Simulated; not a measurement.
**Is this Co₃Si stable against decomposition?**

All numbers below come from an electronic-structure code, DFT PBE, scalar-relativistic, plane waves, PAW. All cells share a 420 eV cutoff and Γ-centred k meshes spaced at most about 0.3 Å⁻¹ (about 0.25 or finer for metals, 2π included). Spin is collinear.

The zero of energy is the elements' standard structures at the same level; no fitted shifts are applied.

All energies are static (0 K, no zero-point motion). The magnetic state reached may not be the lowest.

The competitors are the elements and 4 reference phases of this chemical system (from databases or known types: Co2Si, Co3Si, CoSi, CoSi2), relaxed at the same level; other known phases may be missing.

The candidate was reached from: random cell.

```
Si Co
1.0
    -2.33673    2.33673    2.33673
     2.33673   -2.33673    2.33673
     2.33673    2.33673   -2.33673
Si Co
1 3
Direct
  0.00000 0.00000 0.00000
  0.00000 0.50000 0.50000
  0.50000 0.00000 0.50000
  0.50000 0.50000 0.00000
```

Q: Where does it stand against these competitors?

A: Not stable. Its formation energy is 0.477 eV/atom. The lowest competing mixture at this composition is this:

| phase | space group | source | share of atoms | ΔE_f (eV/atom) |
| --- | --- | --- | --- | --- |
| Co | - | element | 0.2500 | -0.0005 |
| Co2Si | Pnma (No. 62) | Materials Project | 0.7500 | -0.445 |

The lowest database cell of Co (-0.0005) lies slightly below the reference, hence the non-zero entry.

The mixture lies at -0.334 eV/atom, and the candidate lies 0.81 eV/atom above it. The candidate matches no cell in the subsets of the Crystallography Open Database and the Materials Project at hand. The margin is far too high for a likely synthesis. It carries parallel moments up to 1.4 μB.
